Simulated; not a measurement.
Na₂Se (anti-fluorite)

```xyz
3
Lattice="0.0000 3.3913 3.3913 3.3913 0.0000 3.3913 3.3913 3.3913 0.0000" Properties=species:S:1:pos:R:3 pbc="T T T"
Na     1.6957     1.6957     1.6957
Na     5.0870     5.0870     5.0870
Se     0.0000     0.0000     0.0000
```

Scan: atom 2 (Na, nearest neighbour Se at 2.937 Å; its periodic images, 4.8 Å or more away, move with it) is displaced along Cartesian [110], direction (0.707, 0.707, 0.000) in Cartesian axes, by s. The other atoms stay.

All values below come from r2SCAN (plane waves to 500 eV, PAW, scalar-relativistic). k mesh 7×7×7 (Γ-centred), Fermi-Dirac smearing 0.05 eV. The energy includes the smearing's −TS. Na2Se was relaxed with its symmetry unable to fall. ΔE is measured from the undisplaced structure.

| s (Å) | ΔE (meV/cell) |
|---|---|
| -0.880 | 1046 |
| -0.704 | 616 |
| -0.528 | 322 |
| -0.352 | 135 |
| -0.176 | 33 |
| 0.000 | 0 |
| 0.176 | 33 |
| 0.352 | 135 |
| 0.528 | 322 |
| 0.704 | 616 |
| 0.880 | 1046 |

What force constant k = d²E/ds² at s = 0 does the table give?

2.1 eV/Å². It is the second difference of the nearest points, corrected with the next pair.

With k = 2.07 eV/Å² from the forces, is the well harmonic out to s = 0.880 Å?

½ks² = 802 meV/cell against the computed 1046 meV/cell, so the well is stiffer than harmonic there.

(For displaced atoms, the force is minus the slope of the energy, and its curvature is a force constant, which sets phonon frequencies.)
